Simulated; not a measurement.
## ScI, settings compared

Input:

```yaml
crystal:
  lattice:
    - [4.021489, 0.0, 0.0]
    - [0.0, 4.021489, 0.0]
    - [0.0, 0.0, 4.021489]
  atoms:
    - { symbol: I, position: [0.5, 0.5, 0.5] }
    - { symbol: Sc, position: [0.0, 0.0, 0.0] }
  symmetry: { tolerance: 0.0003 }
kpoints:
  mp_grid: { grid: [5, 5, 5], shift: [0, 0, 0] }
magnetization:
  spin_polarized: false
scf:
  occupations: { method: fermi_dirac, width: 0.0609 }
hamiltonian:
  pseudopotentials: { kind: paw }
  xc: r2scan
basis:
  ecutwfc: 500
output:
  forces: true
  stress: true
  eigenvalues: true
```

Run with:

```bash
dft run input.yaml --threads 1 --pin off --max-ram 2560MiB --backend cpu --events-out ev --progress --plain --runs-dir out
```

Origin of the cell: a known structure type with other elements, at an estimated volume, so it need not be a known compound.

Output of this run (shortened):

```
Pseudopotentials: kind: paw
Pseudopotential: I, paw, valence charge 17, recommended cutoff 500 eV (meta_gga), I.paw
Pseudopotential: Sc, paw, valence charge 11, recommended cutoff 500 eV (meta_gga), Sc.paw
Functional definition: r2SCAN
  exchange = r2scan_x(k0 = k0, k1 = k1, a1 = a1)
  correlation = r2scan_c
Crystal: 2 atoms, lattice volume = 65.037 Å³
Basis set: ecut = 500 eV, 1647 PW (Γ), exchange–correlation on 120×120×120 points (64 copies of the dense FFT grid, shifted against one another)
Bands: 18, of which v1, the nominal top of the filled ones, is band 14 counted from 1 (13 counted from 0)
Symmetry: 48 space group operations
Space group: Pm-3m (ITA 221), of the structure as read, at distance tolerance 1.2e-3 Å
[… 7 lines left out …]
Initial density: superposition of atomic densities (neutral atoms: chi_scale 0, normalization atom), corrected by the library's trained network
Functional: x = r2scan, c = r2scan; τ floored in thin density (d = 2e-4 eV/Å³)
SCF iter   1: F=—  HF=-9669.002212 eV  Δρ=7.86e-3  dr2=1.50e-2  dr2_τ=9.08e-3
SCF iter   2: F=—  HF=-9669.042698 eV  Δρ=5.20e-3  dr2=6.83e-3  dr2_τ=3.91e-4
SCF iter   3: F=—  HF=-9669.048007 eV  Δρ=1.94e-3  dr2=1.10e-3  dr2_τ=5.10e-5
SCF iter   4: F=—  HF=-9669.049353 eV  Δρ=2.89e-4  dr2=3.80e-5  dr2_τ=2.14e-6
SCF iter   5: F=—  HF=-9669.049421 eV  Δρ=8.33e-5  dr2=4.62e-6  dr2_τ=1.49e-7
SCF iter   6: F=—  HF=-9669.049425 eV  Δρ=1.87e-5  dr2=2.75e-7  dr2_τ=1.03e-8
SCF iter   7: F=-9669.049425 eV  HF=-9669.049425 eV  Δρ=2.99e-6  dr2=5.29e-9  dr2_τ=2.44e-10
SCF 1 converged in 7 iterations: F = -9669.049425 eV  dr2 = 5.29e-9
SCF converged after 7 iterations
Free energy (F): -9669.049425 eV
Harris-Foulkes:  -9669.049425 eV  (|F-HF|=4.13e-9)
Internal energy: -9669.030228 eV  (E = F + TS)
E sigma→0 (E₀):  -9669.039827 eV
Entropy (-TS):   -0.019197 eV (-9.598 meV/atom)
Fermi energy:    9.445107 eV
--- Per-component energies (eV) ---
  E_band       = -571.130523
  E_kinetic    = 446.531378
  E_local      = -2734.075118  (includes V_loc(G=0)·N_el)
  E_nonlocal   = -5.821378
  E_hartree    = 1267.153049
  E_xc         = -219.139989
  E_vxc        = -278.723550  (∫ρ·V_xc dr)
  E_paw        = -5803.862133  (= ΣΔE_a)
  E_vpaw       = -550.920704  (= ΣTr[D̂ρ^β])
  E_aug_tail   = -0.000025  (compensation charges beyond the density's cutoff)
  E_vtau       = 17.574582  (kinetic-family band-sum trace: ∫τ·v_τ [+ j·A + Jᵃ·Aᵃ] dr)
  E_ewald      = -2619.650574
  E_core_change = -0.165439  (= ΣΔE_core)
  E_smearing   = -0.019197  (= −TS)
  Σ components = -9669.049425   (vs F -9669.049425, Δ=0.00e0)
--- Forces (eV/Å), atoms counted from 1 ---
  atom   1  I      0.000000    -0.000000     0.000000
  atom   2  Sc    -0.000000     0.000000     0.000000
  max |Σ_I F_I| component: 0.0 eV/Å
--- Stress (GPa, compression-positive) ---
       -8.476689       0.000000       0.000000
        0.000000      -8.476689      -0.000000
        0.000000      -0.000000      -8.476689
  P = ⅓ Tr σ = -8.4767 GPa (-84.767 kbar)
```

The same input was run again with these changes:

1. `scf.initial_density.chi_scale` default → 0.3; `scf.mixing.preconditioner` default → kerker_dos
2. `accuracy` default → high; `hamiltonian.dispersion` default → d4
3. `kpoints.mp_grid.grid` [5, 5, 5] → [2, 2, 2]; `scf.occupations.method` fermi_dirac → gaussian; `scf.occupations.width` 0.0609 → 0.3
4. `crystal.lattice` scaled; `scf.max_iter` default → 60

| run | end | SCF iterations | P (GPa) | max force component (eV/Å) | gap on mesh (eV) | moment (μB) | ΔE(σ→0) (meV/atom) |
| --- | --- | --- | --- | --- | --- | --- | --- |
| base | converged | 7 | -8.48 | 0.000 | none | – | 0 |
| 1 | converged | 12 | -8.48 | 0.000 | none | – | 0.00 |
| 2 | converged | 9 | -8.95 | 0.000 | none | – | – |
| 3 | converged | 7 | -5.26 | 0.000 | – | – | -94.60 |
| 4 | converged | 7 | 51.73 | 0.000 | none | – | – |

Energies are compared only where functional, datasets, charge and starting cell are the same.

Not properties of the system: run 3 (too coarse or loose: `kpoints.mp_grid.grid` = [2, 2, 2], `scf.occupations.width` = 0.3), run 4 (a lattice far too small).

Caveats of the base run: no spin-orbit coupling, though heavy elements are present; the k mesh is coarse if the cell is a metal.

Run 3: wide smearing.

The base run took 1.9 s on 1 thread of Intel(R) Xeon(R) Platinum 8488C (Sapphire Rapids), on a shared host, peak memory 0.49 GiB, from the program's own first density.
